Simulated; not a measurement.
MgSe (rock salt, space group No. 225), a = b = c = 5.4655 Å, α = β = γ = 90.00°; the cell used has 2 atoms.

This is the HSE06-relaxed structure.

Question: All from plane-wave PAW HSE06, unless another level is named. Estimate the band gap.

Answer: 2.66 eV (indirect).

Question: Give the smallest direct gap on the standard path.

Answer: 3.55 eV.

Question: What about the valence-band maximum?

Answer: at Γ.

Question: Give the conduction-band minimum.

Answer: at X (3 equivalent valleys).

Space group Fm-3m (rock salt). The HSE06 relaxation kept the symmetry of its start. The hybrid was solved on a coarse mesh, the path and, where they were found, the r²SCAN edge points; its band edges are the extreme levels among these. Scalar-relativistic: spin–orbit coupling is off unless named, which matters more the heavier the elements.

Potentials: the later of the program's two PAW sets.
